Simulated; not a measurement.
Relaxed hypothetical ZrPbO$_{3}$ (space group R3c):

```xyz
10
Lattice="2.9214 1.6867 4.8094 -2.9214 1.6867 4.8094 0.0000 -3.3734 4.8094" Properties=species:S:1:pos:R:3 pbc="T T T"
Pb     0.0000     0.0000    10.3149
Pb     0.0000     0.0000     3.1008
Zr     0.0000     0.0000    14.2122
Zr     0.0000     0.0000     6.9981
O      1.5415    -0.5508     8.4154
O     -1.2477    -1.0596     8.4154
O     -0.2938     1.6104     8.4154
O      0.2938    -1.7630     6.0107
O     -1.6737     0.6271     6.0107
O      1.3799     1.1359     6.0107
```

The atoms are displaced by Q × the pattern below (from a DFPT mode at Γ, largest move 1; Q in Å), at fixed cell.

| atom | x | y | z |
|---|---|---|---|
| Pb1 | 0.000 | 0.000 | 0.372 |
| Pb2 | 0.000 | 0.000 | 0.372 |
| Zr3 | 0.000 | 0.000 | -0.470 |
| Zr4 | 0.000 | 0.000 | -0.470 |
| O5 | 0.447 | 0.539 | -0.714 |
| O6 | 0.244 | -0.656 | -0.714 |
| O7 | -0.690 | 0.117 | -0.714 |
| O8 | 0.690 | 0.117 | -0.714 |
| O9 | -0.244 | -0.656 | -0.714 |
| O10 | -0.447 | 0.539 | -0.714 |

These are PBEsol (plane waves to 420 eV, PAW, scalar-relativistic) values and carry that method's errors. k mesh 7×7×7 (Γ-centred), Fermi-Dirac smearing 0.05 eV. Energies are smeared free energies. Spin-orbit coupling is left out, though Pb is heavy. ZrPbO3 is run without spin polarisation. ZrPbO3 was placed on the given prototype; in this space group it isn't among the measured cells at hand, so it is a hypothetical phase, unless it forms under other conditions; the measured ambient cells at hand have space group No. 55. ZrPbO3 was relaxed with its symmetry unable to fall. ΔE is measured from the undisplaced structure.

```tsv
Q (Å)	ΔE (meV/cell)
-0.100	41.4
-0.067	17.3
-0.033	4.1
0.000	0.0
0.033	3.8
0.067	15.1
0.100	34.0
```

Which DFPT wavenumber at Γ belongs to this mode?
(A) 540 cm⁻¹
(B) 100 cm⁻¹
(C) 515 cm⁻¹
(D) 167 cm⁻¹

B, 100 cm⁻¹. The curvature of the scan gives 100 cm⁻¹

(For displaced atoms, the force is minus the slope of the energy, and its curvature is a force constant, which sets phonon frequencies.)
